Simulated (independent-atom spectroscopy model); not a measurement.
**BrCl: photoelectron survey**

Material: BrCl, density 2.42 g/cm³ (from a DFT-relaxed cell). Simulated survey. Each area is atoms × Dirac-Hartree-Slater cross section × dipole angular factor (unpolarised light) × TPP-2M mean free path, with flat transmission and tabulated elemental binding energies, so there are no chemical shifts. The TPP-2M gap parameter is set to 0, which shortens the paths if the solid is an insulator. Listed are full shells bound by more than 14 eV, with kinetic energy above 150 eV and area above 1 % of the strongest (a doublet is listed only if both partners pass the cuts on binding and kinetic energy, and then whole if its stronger partner passes 1 %); Auger lines and the 2s levels of N, O and F are left out, and shallow levels are bands in real solids.

Input settings:

```yaml
task: "xps"
elements: ["Br", "Cl"]
counts: [1, 1]
density: 2.42   # g/cm^3
photon_energy: 1253.6   # eV
source_analyser_angle: 60   # deg
valence_electrons: 14
tpp_gap_parameter: 0.0   # eV
```

Conditions: photon energy 1253.6 eV, 60° between source and analyser.

```
binding energy (eV)  assignment  relative intensity
               18.0       Cl 3s                 6.3
               27.0       Br 4s                 6.0
               69.0    Br 3d5/2                64.2
               70.0    Br 3d3/2                44.0
              182.0    Br 3p3/2               100.0
              189.0    Br 3p1/2                51.2
              200.0    Cl 2p3/2                51.1
              202.0    Cl 2p1/2                26.1
              257.0       Br 3s                42.4
              270.0       Cl 2s                48.8
```
